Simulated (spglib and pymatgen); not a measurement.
Space group Pn-3m, origin choice 1 (No. 224); a = 4.754 Å, b = 4.754 Å, c = 4.754 Å, α = 90.00°, β = 90.00°, γ = 90.00°

```csv
atom,site,symmetry,x,y,z
Ag,4c,.-3m,0.7500,0.7500,0.7500
O,2a,-43m,0.0000,0.0000,0.0000
```

The cell is strained by +2 % along [111]; perpendicular directions and fractional coordinates are kept.

### Question
What space group results, and how do the sites split?

### Answer
Trigonal, point group -3m (order 12, from 48), Pearson symbol hR6. Geometry alone; nothing is said of energy. Sites in one of the equivalent settings:

Space group R-3m, hexagonal axes (No. 166); a = 6.723 Å, b = 6.723 Å, c = 8.399 Å, α = 90.00°, β = 90.00°, γ = 120.00°

```
atom  site  symmetry       x       y       z
----  ----  --------  ------  ------  ------
Ag      9d      .2/m  0.5000  0.5000  0.5000
Ag      3b       -3m  0.0000  0.0000  0.5000
O       6c        3m  0.0000  0.0000  0.2500
```

Structure: Materials Project mp-353, relaxed with DFT. Worked out with spglib and pymatgen to 0.01 Å.
